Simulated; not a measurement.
input.yaml:

```yaml
crystal:
  lattice:
    - [0.0, 2.900506366, 2.900506366]
    - [2.900506366, 0.0, 2.900506366]
    - [2.900506366, 2.900506366, 0.0]
  atoms:
    - { symbol: Th, position: [0.5, 0.5, 0.5] }
    - { symbol: P, position: [-0.0206860432, 0.0206860432, 0.0206860432] }
basis:
  ecutwfc: 420
  ecutrho_ratio: 4
kpoints:
  mp_grid: { grid: [10, 10, 10] }
hamiltonian:
  xc: pbesol
scf:
  occupations: { method: gaussian, width: 0.05 }
output:
  forces: true
  stress: true
  eigenvalues: true
```

Launched as:
```sh
dft run input.yaml --threads 4 --pin off --max-ram 4096MiB --backend cpu --events-out ev --progress --plain --runs-dir out
```

The start was a prototype's sites filled with these elements; the Crystallography Open Database holds the compound in this structure.

Q: What will the run give?

A: Pressure 0.5 GPa, gap on the mesh zero (metallic), largest force component 1.011 eV/Å (PBEsol, scalar-relativistic).

What the program printed, in part:

```
Pseudopotentials: kind: paw
Pseudopotential: Th, paw, valence charge 12, recommended cutoff 420 eV (normal), Th.paw
Pseudopotential: P, paw, valence charge 5, recommended cutoff 420 eV (normal), P.paw
Crystal: 2 atoms, lattice volume = 48.804 Å³
Basis set: ecut = 420 eV, 941 PW (Γ), exchange–correlation on 60×60×60 points (8 copies of the dense FFT grid, shifted against one another)
Bands: 13, of which v1, the nominal top of the filled ones, is band 9 counted from 1 (8 counted from 0)
Symmetry: 8 space group operations
Space group: I4mm (ITA 107), of the structure as read, at distance tolerance 3.7e-5 Å
k-points: 102 of 1000 (time reversal used)
Initial density: superposition of atomic densities (neutral atoms: chi_scale 0, normalization atom), corrected by the library's trained network
Initial wavefunctions: pseudopotential atomic-orbital guess
Functional: x = pbesol(κ = 0.804, μ = 0.12346), c = pbesol(β = 0.046)
```

SCF trace (energy estimate counted from the last row):
| iteration | ΔE (eV) | density residual (eV) |
| --- | --- | --- |
| 1 | -2.2e-03 | 6.13e-3 |
| 2 | -2.0e-04 | 1.12e-3 |
| 3 | -8.0e-06 | 4.50e-5 |
| 4 | 0.000 | 1.85e-6 |
| 5 | 0.000 | 1.43e-7 |
| 6 | 0.000 | 2.25e-9 |

```
SCF 1 converged in 6 iterations: F = -13799.234386 eV  dr2 = 2.25e-9
SCF converged after 6 iterations
Free energy (F): -13799.234386 eV
E sigma→0 (E₀):  -13799.233355 eV
Entropy (-TS):   -0.002062 eV (-1.031 meV/atom)
Fermi energy:    13.268605 eV
--- Forces (eV/Å), atoms counted from 1 ---
  atom   1  Th     1.01052602     0.00000000     0.00000000
  atom   2  P     -1.01052944     0.00000000     0.00000000
--- Stress (GPa, compression-positive) ---
        1.629724       0.000000       0.000000
        0.000000      -0.026473       0.000000
        0.000000       0.000000      -0.026473
  P = ⅓ Tr σ = 0.5256 GPa (5.256 kbar)
```

For elements this heavy, spin–orbit coupling would shift levels and gaps; it isn't included here. The cell is a metal with an odd number of electrons, and spin polarisation wasn't tried.

Cost: of two timed runs behind this (PBEsol single point; inputs of 2 atoms), the shorter took 1.7 s of wall time and the longer 2.4 s, on 4 threads (processor not recorded). The program was a development build.
